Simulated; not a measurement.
Given:

Starting cell, ZrN (rock salt):

```yaml
crystal:
  lattice:
    - [0.00000, 2.29307, 2.29307]
    - [2.29307, 0.00000, 2.29307]
    - [2.29307, 2.29307, 0.00000]
  atoms:
    - { symbol: N, position: [0.00000, 0.00000, 0.00000] }
    - { symbol: Zr, position: [0.50000, 0.50000, 0.50000] }
```

In this cell atom 1 (N, nearest neighbour Zr at 2.293 Å; its periodic images, 3.2 Å or more away, move with it) is moved by s towards the nearest neighbour, unit vector (0.000, 0.000, -1.000); all other atoms and the cell stay fixed.

Method: r2SCAN (plane waves to 500 eV, PAW, scalar-relativistic). k mesh 14×14×14 (Γ-centred), Fermi-Dirac smearing 0.05 eV. Energies are smeared free energies. Left out: 4 of 11 points, with atoms too close for the PAW data. With partly filled bands, energies and forces of such displacements shift with the k mesh and the smearing. ZrN is run without spin polarisation. ZrN was relaxed with its symmetry unable to fall. ΔE is measured from the undisplaced structure.

The scan covers s from -0.414 to 0.414 Å in 7 points.

**Question.** Is the energy the same for equal positive and negative displacements?

**Answer.** Even: the same for both signs. With its periodic images moving along, the atom's site symmetry in this cell is m-3m.

**Question.** What force acts on the atom along the line at s = -0.414 Å?

**Answer.** 5.32 eV/Å.

**Question.** What is the force constant k = d²E/ds² of this move at s = 0?

**Answer.** 10.4 eV/Å².

**Question.** With two atoms in the cell this is the zone-centre optical mode. What wavenumber follows?

**Answer.** 482 cm⁻¹.

(A displaced cell: forces are minus the slopes of the energy, force constants its curvatures, and phonons follow from these.)
